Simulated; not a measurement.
## LaPPb: balancing the decomposition

These are results of DFT PBE, scalar-relativistic, plane waves, PAW, not measurements. All cells share a 420 eV cutoff and Γ-centred k meshes spaced at most about 0.3 Å⁻¹ (about 0.25 or finer for metals, 2π included). No spin polarisation.

The zero of energy is the elements' standard structures at the same level; no fitted shifts are applied. The references include black phosphorus.

All energies are static (0 K, no zero-point motion). These runs have no spin–orbit coupling, which can matter for Pb. The reference form of P is held partly by dispersion forces, which this level lacks.

A trial structure of LaPPb (reached from: DyNiAs type (P-6m2); relaxed: space group P-6m2 (No. 187), a = 4.832 Å, c = 4.076 Å) has a formation energy of -0.513 eV/atom. At its composition the lowest mixture among the elements and 11 reference phases computed alike (known compounds that weren't computed, and may change it: PPb) consists of these:

| phase | source | ΔE_f (eV/atom) |
| --- | --- | --- |
| Pb (solid) | element | -0.007 |
| LaP (Fm-3m) | Materials Project | -1.595 |

The lowest database cell of Pb (-0.007) lies slightly below the reference, hence the non-zero entry.

Q: Write the balanced decomposition and find its energy per atom, per formula unit and per mole of formula units.

A: Balancing La, P and Pb gives LaPPb → Pb + LaP. The left side holds 3 atoms, and the products take 1/3 (Pb) and 2/3 (LaP) of them. The mixture therefore lies at 1/3 × (-0.007) + 2/3 × (-1.595) = -1.066 eV/atom. The reaction energy is -1.066 − (-0.513) = -0.553 eV/atom. Times 3 atoms that is -1.659 eV per LaPPb, and times 96.485 it is -160 kJ per mole of LaPPb. Decomposition is downhill, so the trial structure is unstable against this mixture.
